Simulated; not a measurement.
## Is this BeH₄ stable against decomposition?

All numbers below come from an electronic-structure code, DFT PBE, scalar-relativistic, plane waves, PAW. Settings: cutoff 420 eV, Γ-centred meshes spaced at most about 0.3 Å⁻¹, and about 0.25 Å⁻¹ or finer for metals (2π included), Gaussian smearing. No spin polarisation.

The zero of energy is the elements' standard structures at the same level (H₂ as a molecule); no fitted shifts are applied.

All energies are static (0 K, no zero-point motion). With hydrogen, zero-point motion can shift formation energies by some tens of meV/atom.

The competitors are the elements and 1 reference phase of this chemical system (from databases or known types: BeH2), relaxed at the same level; other known phases may be missing.

The candidate was reached from: random cell.

```
Be H
1.0
    -1.82889    1.82889    1.82889
     1.82889   -1.82889    1.82889
     1.82889    1.82889   -1.82889
Be H
1 4
Direct
  0.00000 0.00000 0.00000
  0.50000 0.50000 0.50000
  0.00000 0.00000 0.50000
  0.00000 0.50000 0.00000
  0.50000 0.00000 0.00000
```

Q: Into what would it decompose?

A: Its formation energy is 0.572 eV/atom. The lowest competing mixture at this composition is this:

```tsv
phase	space group	source	share of atoms	ΔE_f (eV/atom)
H₂ gas	-	element	0.4000	0.000
BeH2	Ibam (No. 72)	Materials Project	0.6000	-0.053
```

The mixture lies at -0.032 eV/atom, and the candidate lies 0.60 eV/atom above it. The candidate matches no cell in the subsets of the Crystallography Open Database and the Materials Project at hand. Such a cell could exist only far from equilibrium.
